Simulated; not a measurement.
The relaxed structure here is a generated cell of HgTe: the first start was made by placing the elements on the sites of a structure type, and the end was not matched to a known phase here, so it may be hypothetical. Known forms of HgTe include space group No. 216.

The end point of a relaxation of HgTe. All values below come from r2SCAN (plane waves to 500 eV, PAW, scalar-relativistic).

```cif
data_Hg2Te2
_chemical_formula_sum 'Hg2 Te2'
_space_group_name_H-M_alt 'P 1'
_space_group_IT_number 1
_cell_length_a 4.32171
_cell_length_b 4.32171
_cell_length_c 7.93189
_cell_angle_alpha 90.000
_cell_angle_beta 90.000
_cell_angle_gamma 90.000
loop_
_space_group_symop_operation_xyz
  'x, y, z'
loop_
_atom_site_label
_atom_site_type_symbol
_atom_site_fract_x
_atom_site_fract_y
_atom_site_fract_z
_atom_site_occupancy
Hg1 Hg 0.00000 0.50000 0.00000 1
Hg2 Hg 0.50000 0.00000 0.50000 1
Te1 Te 0.00000 0.00000 0.25000 1
Te2 Te 0.00000 0.00000 0.75000 1
```

Problem. Find the space group and the Wyckoff positions (tolerance 0.01 Å).

Solution. Space group P4₂/mmc (No. 131); a = 4.3217 Å, b = 4.3217 Å, c = 7.9319 Å, α = 90.00°, β = 90.00°, γ = 90.00°

```json
[
 {"atom": "Hg", "site": "2c", "symmetry": "mmm.", "x": "0.0000", "y": "0.5000", "z": "0.0000"},
 {"atom": "Te", "site": "2e", "symmetry": "-4m2", "x": "0.0000", "y": "0.0000", "z": "0.2500"}
]
```

Problem. Give the shortest distances between elements (the closest pairs, up to four, under 3.6 Å).

Solution. Hg–Te 2.93 Å.

```json
{
  "volume_per_atom": "37.04 Å³",
  "band_gap": "no gap (metallic)",
  "Density of states at the Fermi level": "about 0.60 states/eV/atom (0.05 eV Fermi–Dirac broadening, 11×11×6 k-mesh)"
}
```

No spin polarisation in the result.

The run could not lose the symmetry of its start, so the end can be a saddle point.

All atoms sit on sites fixed by symmetry, so only the cell could relax.
